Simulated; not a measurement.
ZrN:
```xyz
2
Lattice="0.0000 2.2932 2.2932 2.2932 0.0000 2.2932 2.2932 2.2932 0.0000" Properties=species:S:1:pos:R:3 pbc="T T T"
Zr     2.2932     2.2932     2.2932
N      0.0000     0.0000     0.0000
```

Relaxed with r²SCAN. Special points in fractions of this cell's reciprocal vectors: Γ (0.000, 0.000, 0.000); X (0.500, 0.000, 0.500); U (0.625, 0.250, 0.625); K (0.375, 0.375, 0.750); L (0.500, 0.500, 0.500); W (0.500, 0.250, 0.750).

Question: List the band energies nearest the Fermi level at these points for r²SCAN (plane waves, PAW).

Answer: In eV from the Fermi level; about four levels below and three above (degenerate sets whole), none deeper than 8.9 eV; … stands for higher levels left out; points with the same levels are listed once.

| k | below | above |
|---|---|---|
| Γ | -3.04 -3.04 -3.04 -0.41 -0.41 -0.41 | … |
| X | -4.98 -3.56 -3.55 -3.55 | 3.43 4.56 4.56 |
| U | -5.88 -5.15 -4.88 -0.76 | 3.47 3.71 5.29 |
| L | -8.08 -6.14 -6.14 | 3.10 3.13 3.13 |
| W | -5.87 -5.13 -5.13 | 1.02 1.02 4.57 |

Space group Fm-3m (rock salt). Symmetry was held in the r²SCAN relaxation. No spin polarisation was allowed. With an odd number of electrons in the cell and no spin polarisation, the count alone makes it a metal. Scalar-relativistic: spin–orbit coupling is off unless named, which matters more the heavier the elements.

Potentials: the earlier of the program's two PAW sets. The files were generated under PBE; for other functionals the program regenerates the frozen cores, and for LDA and PBEsol the local potential too.
